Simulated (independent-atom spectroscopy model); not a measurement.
X-ray reflectivity of Si / SrTiO₃

Model calculation of the specular X-ray reflectivity by Parratt recursion with Névot-Croce roughness and Henke factors; no beam divergence or background; θ is the grazing angle of incidence, not 2θ. Photon energy 8047.8 eV; layers from the top.

```tsv
layer	density (g/cm³)	thickness (nm)	roughness of its top (nm)
Si	2.02	5.64	0.31
SrTiO₃	5.12	substrate	0.77
```

```csv
θ (°),log₁₀ R
0.1,-0.01
0.15,-0.02
0.2,-0.03
0.25,-0.05
0.3,-0.15
0.35,-1.23
0.4,-2.10
0.45,-2.81
0.5,-2.92
0.55,-2.77
0.6,-2.70
0.65,-2.70
0.7,-2.75
0.75,-2.83
0.8,-2.95
0.85,-3.09
0.9,-3.27
0.95,-3.48
1,-3.74
1.05,-4.06
1.1,-4.47
1.15,-5.00
1.2,-5.32
1.25,-5.04
1.3,-4.77
1.35,-4.62
1.4,-4.55
1.45,-4.52
1.5,-4.54
1.55,-4.60
1.6,-4.68
1.65,-4.79
1.7,-4.92
1.75,-5.07
1.8,-5.23
1.85,-5.38
1.9,-5.51
1.95,-5.60
2,-5.64
2.05,-5.65
```

The reflectivity stays below one half from 0.35° on. Away from its ends the grid shows 2 minima deeper than 0.02 in log₁₀ R, and log₁₀ R is -5.6 at 2.05°.
